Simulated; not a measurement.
CdSe with a Cd vacancy: gradients before and after relaxing the atoms

Start: a supercell of CdSe (wurtzite type, P6_3mc) built from a COD entry (the entry's cell lengths or inner coordinates differ somewhat from later room-temperature determinations), with all atoms left at the host's positions.

```
CELL_PARAMETERS angstrom
8.60000 0.00000 0.00000
-4.30000 7.44782 0.00000
0.00000 0.00000 14.04000
ATOMIC_POSITIONS crystal
Cd 0.16667 0.33333 0.50000
Cd 0.16667 0.83333 0.00000
Cd 0.16667 0.83333 0.50000
Cd 0.66667 0.33333 0.00000
Cd 0.66667 0.33333 0.50000
Cd 0.66667 0.83333 0.00000
Cd 0.66667 0.83333 0.50000
Cd 0.33333 0.16667 0.25000
Cd 0.33333 0.16667 0.75000
Cd 0.33333 0.66667 0.25000
Cd 0.33333 0.66667 0.75000
Cd 0.83333 0.16667 0.25000
Cd 0.83333 0.16667 0.75000
Cd 0.83333 0.66667 0.25000
Cd 0.83333 0.66667 0.75000
Se 0.16667 0.33333 0.19250
Se 0.16667 0.33333 0.69250
Se 0.16667 0.83333 0.19250
Se 0.16667 0.83333 0.69250
Se 0.66667 0.33333 0.19250
Se 0.66667 0.33333 0.69250
Se 0.66667 0.83333 0.19250
Se 0.66667 0.83333 0.69250
Se 0.33333 0.16667 0.44250
Se 0.33333 0.16667 0.94250
Se 0.33333 0.66667 0.44250
Se 0.33333 0.66667 0.94250
Se 0.83333 0.16667 0.44250
Se 0.83333 0.16667 0.94250
Se 0.83333 0.66667 0.44250
Se 0.83333 0.66667 0.94250
```

Atoms are numbered from 1 in the order listed; like atoms form one site, named after its first atom.

The numbers come from a DFT calculation (PBE, plane waves and PAW, scalar-relativistic, collinear spin, 420 eV cutoff, Γ-centred 3×3×2 k-points, Fermi–Dirac smearing 0.01 eV, cell charge -1). Start moments as typed (μB): 0 0 0 0 0 0 0 0 0 0 0 0 0 0 0 0.5 0 0 0 0 0 0 0 0 0.5 0 0.5 0 0.5 0 0 by atom.

The largest force at the start is 0.69 eV/Å. Relaxing the ions at fixed cell moves them by 0.385 Å at most (atom 16, Se) and 0.140 Å rms.

| site | atom | moved (Å) | first shell before | first shell after | V_zz before (10²¹ V/m²) | η before |
| --- | --- | --- | --- | --- | --- | --- |
| Cd1 | 1 | 0.062 | 4 Se at 2.61–2.70 Å | 4 Se at 2.63–2.65 Å | 2.51 | 0.00 |
| Cd2 | 2 | 0.129 | 4 Se at 2.61–2.70 Å | 4 Se at 2.63–2.71 Å | 3.58 | 0.26 |
| Cd3 | 3 | 0.047 | 4 Se at 2.61–2.70 Å | 4 Se at 2.65 Å | 2.82 | 0.09 |
| Cd8 | 8 | 0.148 | 4 Se at 2.61–2.70 Å | 4 Se at 2.61–2.68 Å | 4.25 | 0.74 |
| Cd9 | 9 | 0.201 | 4 Se at 2.61–2.70 Å | 4 Se at 2.60–2.68 Å | 1.03 | 0.48 |
| Cd14 | 14 | 0.064 | 4 Se at 2.61–2.70 Å | 4 Se at 2.64–2.70 Å | 3.71 | 0.00 |
| Cd15 | 15 | 0.091 | 4 Se at 2.61–2.70 Å | 4 Se at 2.64–2.66 Å | 2.49 | 0.00 |
| Se16 | 16 | 0.385 | 3 Cd at 2.61 Å | 3 Cd at 2.61 Å | -18.58 | 0.00 |
| Se17 | 17 | 0.012 | 4 Cd at 2.61–2.70 Å | 4 Cd at 2.63–2.67 Å | -2.50 | 0.00 |
| Se18 | 18 | 0.061 | 4 Cd at 2.61–2.70 Å | 4 Cd at 2.64–2.71 Å | 2.16 | 0.91 |
| Se19 | 19 | 0.021 | 4 Cd at 2.61–2.70 Å | 4 Cd at 2.65–2.68 Å | -2.27 | 0.03 |
| Se24 | 24 | 0.068 | 4 Cd at 2.61–2.70 Å | 4 Cd at 2.65–2.68 Å | -3.72 | 0.19 |
| Se25 | 25 | 0.234 | 3 Cd at 2.61–2.70 Å | 3 Cd at 2.60–2.63 Å | -6.17 | 0.28 |
| Se30 | 30 | 0.064 | 4 Cd at 2.61–2.70 Å | 4 Cd at 2.65–2.70 Å | -2.30 | 0.00 |

Q: How do the gradients change?

A: 

```tsv
site	atom	V_zz after	η after	change of V_zz
Cd1	1	-0.89	0.00	-3.40
Cd2	2	-4.86	0.62	–
Cd3	3	0.15	0.89	–
Cd8	8	-4.88	0.15	–
Cd9	9	-4.91	0.21	-5.94
Cd14	14	3.29	0.00	-0.42
Cd15	15	-1.68	0.00	-4.17
Se16	16	-9.11	0.00	+9.47
Se17	17	2.30	0.00	+4.80
Se18	18	-4.09	0.28	–
Se19	19	2.23	0.07	+4.50
Se24	24	-1.26	0.82	–
Se25	25	-3.68	0.54	+2.49
Se30	30	-0.32	0.00	+1.98
```

The largest change of V_zz along a kept axis is on Se16, from -18.58 to -9.11. In per cent, |V_zz| changes by -11 on Cd, -86 to -40 on Se (all sites that start above 2, bar those whose gradient vanishes or changes sign or whose main axis turns by over 40°). Where |V_zz| stays above 0.1 and the axes keep their order, η moves most on Se25, from 0.28 to 0.54. On Cd9 V_xx and V_yy change places (or their axes turn by over 50°), so the two values of η hide a larger change. V_zz changes sign on Cd1 (same axis), Se17 (same axis), Cd15 (same axis), Se19 (axis turned by 14°), Cd9 (axis turned by 14°). On Cd8, Se24, Cd2, Cd3, Se18 the largest principal value lies along another axis in the second run, so the two V_zz can't be compared directly. The table leaves out 1 of the 15 sites, with |V_zz| up to 0.61; their tensors move by 0.16 at most along any direction. The statements above cover all sites. The electronic state changes along with the positions (absolute moment from 0.9 to 0.4 μB), so the changes aren't those of geometry alone. The host's own positions weren't relaxed first, so part of the change far from the defect can be the host's relaxation.

The defect repeats with the cell of 31 atoms, so it feels its images: sites between two images don't show the values beside a lone defect, and zeros or small values of η there can come from the images' arrangement. Cd and Se carry a gradient in the pure host already, so the values there aren't the defect's effect alone. A uniform background compensates the cell's charge. The defect cell has no gap above 0.1 eV on its mesh, so the values can hang on the smearing and the k-mesh. Without spin–orbit coupling (the program notes it for Cd) the gradients can shift by some per cent, and by up to a factor of two, as the program warns.
Before: The neighbours have not yet relaxed around the defect (largest force 0.69 eV/Å), so a real crystal will differ.
After: The relaxation keeps the symmetry of the vacancy's site, so distortions that break it, Jahn–Teller ones too, aren't explored.

Of two timed runs behind this (inputs of 31 atoms), the shorter took 5.8 min of wall time and the longer 17 min, on 4 threads of Arm Neoverse V1. Launch command: `dft run input.yaml --threads 4 --pin off --max-ram 10240MiB --backend cpu --events-out ev --progress --plain --runs-dir out`. The machines were shared with other jobs. The program was a development build.
